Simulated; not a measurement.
Geometry optimisation: input, command and trajectory.

```yaml
crystal:
  lattice:
    - [-1.6663547193, 1.6663547193, 4.1322426719]
    - [1.6663547193, -1.6663547193, 4.1322426719]
    - [1.6663547193, 1.6663547193, -4.1322426719]
  atoms:
    - { symbol: Ir, position: [0.3359562443, 0.3359562443, 0.0] }
    - { symbol: Ir, position: [0.6640437557, 0.6640437557, 0.0] }
    - { symbol: Mo, position: [0.0, 0.0, 0.0] }
basis:
  ecutwfc: 420
kpoints:
  mp_grid: { grid: [18, 18, 18] }
hamiltonian:
  xc: pbe
scf:
  occupations: { method: gaussian, width: 0.1 }
output:
  forces: true
  stress: true
  eigenvalues: true
relax:
  adjacent_minimum: "off"
  f_tol: 0.01
  max_steps: 60
  cell: { stress_tol: 0.1 }
```

```bash
dft run input.yaml --threads 1 --pin off --max-ram 2560MiB --backend cpu --events-out ev --progress --plain --runs-dir out
```

Theory: DFT PBE, scalar-relativistic, plane waves, PAW.

Of 4 frames 3 are shown, positions in Å and forces in eV/Å; the SCF threshold varies from step to step. Steps run on the plane waves of an earlier cell, with a Pulay correction in the pressure. The basis is chosen afresh for the last frame, the zero of the energies, and at times for earlier ones too; energy and pressure step there, also at an unchanged geometry. The mark taken_back stands on steps that the optimiser undid.

```xyz
3
Lattice="-1.6664 1.6664 4.1322 1.6664 -1.6664 4.1322 1.6664 1.6664 -4.1322" Properties=species:S:1:pos:R:3:forces:R:3 pbc="T T T" step=1 free_energy_over_end_meV_per_atom=0.08 pressure_GPa=-0.12
Ir    0.0000    0.0000    2.7765    0.0000    0.0000   -0.0006
Ir    0.0000    0.0000    5.4880    0.0000    0.0000    0.0006
Mo    0.0000    0.0000    0.0000    0.0000    0.0000    0.0000
3
Lattice="-1.6620 1.6620 4.1453 1.6620 -1.6620 4.1453 1.6620 1.6620 -4.1453" Properties=species:S:1:pos:R:3:forces:R:3 pbc="T T T" step=2 free_energy_over_end_meV_per_atom=0.11 pressure_GPa=0.35 taken_back
Ir    0.0000    0.0000    2.7855    0.0000    0.0000    0.0279
Ir    0.0000    0.0000    5.5052    0.0000    0.0000   -0.0279
Mo    0.0000    0.0000    0.0000    0.0000    0.0000    0.0000
3
Lattice="-1.6646 1.6646 4.1386 1.6646 -1.6646 4.1386 1.6646 1.6646 -4.1386" Properties=species:S:1:pos:R:3:forces:R:3 pbc="T T T" step=4 free_energy_over_end_meV_per_atom=0.00 pressure_GPa=-0.01
Ir    0.0000    0.0000    2.7812    0.0000    0.0000    0.0076
Ir    0.0000    0.0000    5.4960    0.0000    0.0000   -0.0076
Mo    0.0000    0.0000    0.0000    0.0000    0.0000    0.0000
```

Time: 2.4 min on 1 thread of Arm Neoverse V1, on a shared host, peak memory 0.72 GiB.

Spin–orbit coupling is left out, which can shift energies with elements as heavy as these.